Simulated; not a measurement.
An input:

Input:
```yaml
crystal:
  lattice:
    - [6.9000166664, 1.9204711175, 0.0]
    - [-6.9000166664, 1.9204711175, 0.0]
    - [-0.7439150991, 0.0, 6.2813086745]
  atoms:
    - { symbol: Si, position: [0.0553169888, 0.9446830112, 0.873300977] }
    - { symbol: Si, position: [0.9446830112, 0.0553169888, 0.126699023] }
    - { symbol: Si, position: [0.5590693369, 0.4409306631, 0.6533202767] }
    - { symbol: Si, position: [0.4409306631, 0.5590693369, 0.3466797233] }
    - { symbol: Si, position: [0.2125549521, 0.7874450479, 0.057011445] }
    - { symbol: Si, position: [0.7874450479, 0.2125549521, 0.942988555] }
    - { symbol: Si, position: [0.7270465655, 0.2729534345, 0.5856928119] }
    - { symbol: Si, position: [0.2729534345, 0.7270465655, 0.4143071881] }
kpoints:
  mp_grid: { grid: [8, 8, 5] }
basis: { xc_grid: 2 }
hamiltonian:
  xc: pbesol
  pseudopotentials: { paw: { folder: ./paw }, kind: paw }
scf:
  occupations: { method: gaussian, width: 0.01 }
relax:
  f_tol: 0.002
  max_steps: 60
  cell: { stress_tol: 0.008 }
output: { eigenvalues: true }
```

### Question
How many symmetry operations and irreducible k-points will the run report?

### Answer
4 operations, 93 of 320 k-points.

### Question
With a cutoff of 420 eV, how many plane waves at Γ?

### Answer
3247.

It took around 70 core-seconds (rough) on shared server cores.

Space group C2/m. The first step of the workflow began from a Materials Project structure, measured or hypothetical; the Crystallography Open Database copy checked does not list it. It is not the phase usual at ambient conditions (space group No. 227). The PBEsol relaxation kept the symmetry of its start; its stability against distortions is not shown here.

Potentials: the earlier of the program's two PAW sets. The files were generated under PBE; for other functionals the program regenerates the frozen cores, and for LDA and PBEsol the local potential too.

The program is a plane-wave DFT code.
